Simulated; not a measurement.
**Energy landscape of ZrCl**

9 relaxations of ZrCl ended in 8 distinct structures. Calculation: PBE (plane waves to 420 eV, PAW, scalar-relativistic).

| # | space group | Pearson | type | E − E(lowest) (eV/atom) | V (Å³/atom) | runs ending here |
|---|---|---|---|---|---|---|
| 1 | Pm | mP4 | – | 0.00 | 21.42 | 1 |
| 2 | Pmn2₁ | oP4 | – | 0.12 | 19.57 | 1 |
| 3 | P4₂/mmc | tP4 | – | 0.13 | 21.06 | 1 |
| 4 | P6₃/mmc | hP8 | – | 0.15 | 18.82 | 1 |
| 5 | P-6m2 | hP2 | – | 0.17 | 18.84 | 1 |
| 6 | Cmcm | oS8 | – | 0.21 | 19.90 | 2 |
| 7 | P4/mmm | tP2 | AFLOW prototype AB_tP2_123_a_d (L1_0, as in CuAu) | 0.55 | 18.10 | 1 |
| 8 | P6/mmm | hP4 | – | 1.01 | 27.27 | 1 |

All are gapless at this level. Pm, mP4 is the lowest among the structures calculated here.

This lowest cell, a hypothetical form of ZrCl, has the monoclinic space group Pm (No. 6), Pearson symbol mP4. Cell: a = 4.984 Å, b = 3.339 Å, c = 5.150 Å, α = γ = 90.00°, β = 90.22°. Zr1 on 1a has 3 Cl at 2.609–2.665 Å and 1 Cl at 2.810 Å. Zr2 on 1b sees 3 Cl at 2.609–2.647 Å and 1 Cl at 2.870 Å. Cl1 on 1b sees 3 Zr at 2.609–2.665 Å and 1 Zr at 2.870 Å. Cl2 on 1a is surrounded by 3 Zr at 2.609–2.647 Å and 1 Zr at 2.810 Å. (Neighbours: up to the widest gap in distance over summed covalent radii, below 1.35, at either atom; cation-cation and far metal-metal contacts left out.)

Probably no minimum, since a slightly shaken restart fell lower: P-6m2, hP2 (by 0.05 eV/atom, to Pmn2₁); P4/mmm, tP2, AFLOW prototype AB_tP2_123_a_d (L1_0, as in CuAu) (by 0.55 eV/atom, to Pm). 4 runs with a doubtful electronic state, a coarser numerical grid, an end not at rest or a source that can't be used are left out. Each run could gain symmetry but not lose that of its start, so entries can be saddle points. All of these are generated cells (placed on structure types, drawn at random, substituted or restacked) that were not matched to a known phase here. The real structure of this composition may not be among these. Static energies at zero pressure. No spin polarisation in the result. The d or f electrons are treated with no Hubbard U.
